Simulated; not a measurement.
ScAs (rock salt, space group No. 225), a = 5.4836 Å, b = 5.4836 Å, c = 5.4836 Å, α = 90.00°, β = 90.00°, γ = 90.00°; the cell used has 2 atoms.

Relaxed with DFT-PBE with PAW potentials. Indices refer to the conventional cell of Fm-3m, a = b = c = 5.4836 Å, α = β = γ = 90.00°.

**Question.** Simulate the powder diffraction pattern (Cu Kα, λ = 1.54184 Å; lines above 1 %) up to 2θ = 90°.

**Answer.** Simulated powder pattern, Cu Kα, λ = 1.54184 Å (kinematic, ideal powder, no thermal factors, no anomalous dispersion; the 30 strongest lines at most, above 1 %, up to 2θ = 90°):

| 2θ (°) | d (Å) | I/Imax (%) | hkl |
|---|---|---|---|
| 28.19 | 3.166 | 13 | (111) |
| 32.66 | 2.742 | 100 | (200) |
| 46.86 | 1.939 | 70 | (220) |
| 55.59 | 1.653 | 7.1 | (311) |
| 58.29 | 1.583 | 24 | (222) |
| 68.44 | 1.371 | 11 | (400) |
| 75.59 | 1.258 | 3.2 | (331) |
| 77.91 | 1.226 | 29 | (420) |
| 87.06 | 1.119 | 22 | (422) |

The workflow started from an entry of the Crystallography Open Database (COD). Its standing as an ambient phase is unchecked. Symmetry was held in the PBE relaxation; whether a distortion lowers the energy is not shown. No spin polarisation was allowed.

Potentials: the later of the program's two PAW sets.
